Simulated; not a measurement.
Notes on AsC

```
C As
1.0
     0.00000    3.63363    0.00000
     3.46101   -1.81681    0.00000
     2.35664    1.81681   -6.83571
C As
2 2
Direct
  0.50000 0.75000 0.75000
  0.50000 0.25000 0.25000
  0.00000 0.00000 0.00000
  0.00000 0.50000 0.50000
```

Method: PBE, no spin polarisation; PAW, plane waves to 420 eV, 7×7×7 Γ-centred mesh, fermi-dirac occupations (width 0.0244 eV), atoms fixed.

Electronic structure: It is a metal, with about 3.3 states/eV a cell as the mean within 0.25 eV of the Fermi level, mostly C p (58 %) and As p (35 %).
Formation energy: 2.91 eV an atom against the elements' usual phases (free molecules for gases, crystals otherwise, with no correction for O₂ or N₂), so at this geometry it isn't bound against them. Relaxing would lower it.
Stress: The pressure is -21.9 GPa (compression positive), so with the atoms held at these fractions the cell would first shrink. The principal stresses -25.0, -24.1, -16.7 GPa differ, so its shape would change too.
Contacts: C–As at 2.64 Å: least valence density 0.27 e/Å³ and ELF 0.49 there. These are pseudo-fields; inside the PAW spheres they differ from the all-electron ones.

Origin: a known structure type with other elements, at an estimated volume, so it need not be a known compound. Caveats: many states at the Fermi level without spin polarisation, so a magnetic state may lie lower; the k mesh is coarse if the cell is a metal; atoms or cell far from equilibrium.

The run behind this (4 atoms in its input) took 31 s of wall time on one thread (processor not recorded). The program was a development build.
